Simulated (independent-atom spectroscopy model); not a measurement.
Model calculation of the angle-resolved photoelectron peak ratio of a uniform film on a substrate, with effective attenuation lengths from TPP-2M inelastic mean free paths (nominal band gaps) corrected for elastic scattering by the single-scattering albedo, Dirac-Hartree-Slater cross sections, magic-angle geometry in the dipole approximation. Angles are from the surface normal. Film Nb (8.39 g/cm³) on Si (2.33 g/cm³), photon energy 1253.6 eV, peaks Nb 3d5/2 (film) and Si 2s (substrate).

Attenuation lengths: 1.50 nm for the film peak in the film, 1.56 nm for the substrate peak in the film and 2.33 nm in the substrate.

Task: The model is R = R∞·[1 − exp(−d/(L_f cos θ))]/exp(−d/(L_s cos θ)), with L_f and L_s the lengths of the film and substrate peaks in the film, and R∞ = 4.025 the ratio of the two bulk signals. How thick is the film?

```
emission angle (°)  film/substrate ratio
                 0                  9.73
                10                  9.99
                20                  10.8
                30                  12.6
                40                  15.9
                45                  18.7
                50                  22.9
                55                  29.8
```

Result: d = 1.9 nm. At normal emission 1 − exp(−d/L_f) = 0.718 and exp(−d/L_s) = 0.297, which gives R ≈ 9.73.
